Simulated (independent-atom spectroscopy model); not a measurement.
## Angle-resolved photoemission from 0.87 nm SnO₂ on SiO₂

Model calculation of the angle-resolved photoelectron peak ratio of a uniform film on a substrate, with effective attenuation lengths from TPP-2M inelastic mean free paths (nominal band gaps) corrected for elastic scattering by the single-scattering albedo, Dirac-Hartree-Slater cross sections, magic-angle geometry in the dipole approximation. Angles are from the surface normal. Film SnO₂ (6.81 g/cm³) on SiO₂ (2.2 g/cm³), photon energy 1486.7 eV, peaks Sn 3d5/2 (film) and Si 2s (substrate).

Attenuation lengths: 1.48 nm for the film peak in the film, 1.88 nm for the substrate peak in the film and 3.46 nm in the substrate.

The ratio is R = R∞·[1 − exp(−d/(L_f cos θ))]/exp(−d/(L_s cos θ)), with L_f and L_s the first two lengths and R∞ = 8.011 the ratio of the bulk signals, which holds the third.

| emission angle (°) | film/substrate ratio |
| --- | --- |
| 0 | 5.66 |
| 10 | 5.76 |
| 20 | 6.10 |
| 30 | 6.74 |
| 40 | 7.85 |
| 45 | 8.70 |
| 50 | 9.86 |
| 55 | 11.5 |
